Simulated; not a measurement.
# Stress against strain in Li

```xyz
1
Lattice="0.0000 2.2020 2.2020 2.2020 0.0000 2.2020 2.2020 2.2020 0.0000" Properties=species:S:1:pos:R:3 pbc="T T T"
Li    0.0000    0.0000    0.0000
```

The cell is COD entry 9008473, as deposited and not checked against the literature; nothing was relaxed.

Method: DFT, LDA, all-electron LAPW, scalar-relativistic.

The runs use a Γ-centred 16×16×16 k mesh, Fermi–Dirac smearing of 0.05 eV, basis error target 0.5 meV/atom, no spin polarisation.

The strain is applied along the Cartesian axes of the cell as listed (the other components stay zero). Fractional coordinates are held (clamped ions).

σ is the change of stress from the unstrained cell, whose pressure is -1.47 GPa (positive in compression); in σ tension is positive, so slopes are stress–strain coefficients at that pressure. In a metal the k mesh adds noise.

Only quantities that a quadratic follows smoothly over the whole series are listed; rougher ones are left out.

| εxx = εyy | σzz (GPa) | σxx (GPa) |
| --- | --- | --- |
| -0.0200 | -0.37 | -0.45 |
| 0.0000 | 0.00 | 0.00 |
| 0.0100 | 0.18 | 0.19 |
| 0.0200 | 0.35 | 0.37 |

Q: Fit the series and read off the stiffness at zero strain.

A: Least-squares fits y = p0 + p1 x + p2 x² to the rows give σzz (GPa): p1 = 18, p2 = -27; σxx (GPa): p1 = 20.5, p2 = -95. So 2 C12 = 18 GPa and C11 + C12 = 20 GPa.

Q: One run, at εxx = εyy = -0.0100, is withheld. Predict its row.

A: The fits give -0.18, -0.22; the run gave -0.19, -0.21.

Run times: 5 timed runs behind this needed 2.8 to 3.6 s of wall time each (median 3.3 s), on one thread of Arm Neoverse V1 or Arm Neoverse V2. Launch command: `dft run input.yaml --threads 1 --pin off --max-ram 3072MiB --backend cpu --events-out ev --progress --plain --runs-dir out`. The hosts were shared, and the program was a development build.
